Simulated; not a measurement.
SiO₂ in space group P4_12_12 (No. 92; Si on 4a, O on 8b) under volume change, PBEsol (plane waves, PAW), shape and atoms relaxed at each volume.

```
V (Å³/atom)  E − E(relaxed) (meV/atom)  P (GPa)  gap on the k-mesh (eV)
-----------  -------------------------  -------  ----------------------
13.439                             5.7     1.46                    5.67
13.882                             2.4     0.90                    5.64
14.325                             0.6     0.43                    5.60
14.768                             0.0     0.01                    5.57
15.211                             0.5    -0.38                    5.54
15.654                             1.9    -0.67                    5.52
16.097                             4.3    -0.99                    5.50
```

Question: What does a third-order Birch–Murnaghan fit give for V₀, B₀ and B′?

Answer: V₀ = 14.77 Å³/atom, B₀ = 13.2 GPa, B′ = 3.4.

Question: How does the gap respond to pressure near equilibrium?

Answer: dE_g/d ln V ≈ -1.0 eV, so dE_g/dP = −(dE_g/d ln V)/B₀ ≈ 73 meV/GPa (for the gap sampled on this mesh).

The PBEsol relaxation kept the symmetry of its start.

Potentials: the earlier of the program's two PAW sets. The files were generated under PBE; for other functionals the program regenerates the frozen cores, and for LDA and PBEsol the local potential too.
